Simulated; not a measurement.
SiO2:
```yaml
crystal:
  lattice:
    - [2.44940, -4.40154, 0.00000]
    - [2.44940, 4.40154, 0.00000]
    - [0.00000, 0.00000, 8.13527]
  atoms:
    - { symbol: Si, position: [0.43304, 0.76064, 0.06280] }
    - { symbol: Si, position: [0.56696, 0.23936, 0.56280] }
    - { symbol: Si, position: [0.76064, 0.43304, 0.93720] }
    - { symbol: Si, position: [0.23936, 0.56696, 0.43720] }
    - { symbol: O, position: [0.12903, 0.56803, 0.94813] }
    - { symbol: O, position: [0.87097, 0.43197, 0.44813] }
    - { symbol: O, position: [0.56803, 0.12903, 0.05187] }
    - { symbol: O, position: [0.43197, 0.87097, 0.55187] }
    - { symbol: O, position: [0.65407, 0.34593, 0.75000] }
    - { symbol: O, position: [0.34593, 0.65407, 0.25000] }
    - { symbol: O, position: [0.30239, 0.30239, 0.50000] }
    - { symbol: O, position: [0.69761, 0.69761, 0.00000] }
```

Relaxed with LDA.

Give the optical modes at the zone centre with their infrared activity from DFPT, LDA in a plane-wave PAW code.

Transverse frequencies, without the LO–TO term; a row sums one degenerate level.

```
ω (cm⁻¹)  degeneracy  IR ((D/Å)²/amu)     activity  symmetry
--------  ----------  ---------------  -----------  --------
51                 1             0.00  IR-inactive        B1
67                 1             0.00  IR-inactive        B3
90                 1             0.00  IR-inactive         A
124                1             0.10           IR        B2
207                1             0.00  IR-inactive         A
216                1             0.50           IR        B3
243                1             0.42           IR        B1
264                1             0.00  IR-inactive         A
325                1             0.26           IR        B2
327                1             0.96           IR        B1
361                1             0.07           IR        B2
381                1             0.00  IR-inactive         A
406                1             2.36           IR        B3
410                1             2.07           IR        B1
428                1             7.79           IR        B3
431                1            15.89           IR        B2
443                1            11.93           IR        B1
444                1             0.00  IR-inactive         A
494                1             6.15           IR        B3
688                1             0.41           IR        B2
756                1             0.00  IR-inactive         A
778                1             1.99           IR        B3
778                1             0.00  IR-inactive         A
782                1             5.32           IR        B1
807                1             1.48           IR        B2
1080               1             1.85           IR        B1
1082               1            59.09           IR        B2
1083               1             0.00  IR-inactive         A
1085               1            55.74           IR        B3
1102               1            34.51           IR        B1
1164               1            24.38           IR        B1
1174               1             0.06           IR        B2
1255               1             2.69           IR        B3
```

How high does the top mode go among those that the LO–TO term moves?

1276 cm⁻¹ for q along x, 1232 cm⁻¹ for q along y, 1281 cm⁻¹ for q along z.

Space group C222_1. The first step of the workflow began from a Materials Project structure, measured or hypothetical; the Crystallography Open Database files this formula in space group No. 20, but the cells were not matched. It is not the phase usual at ambient conditions (space group No. 92, 152, 154). The LDA relaxation kept the symmetry of its start; phonons on a q-mesh show weakly imaginary modes.

Potentials: the later of the program's two PAW sets.
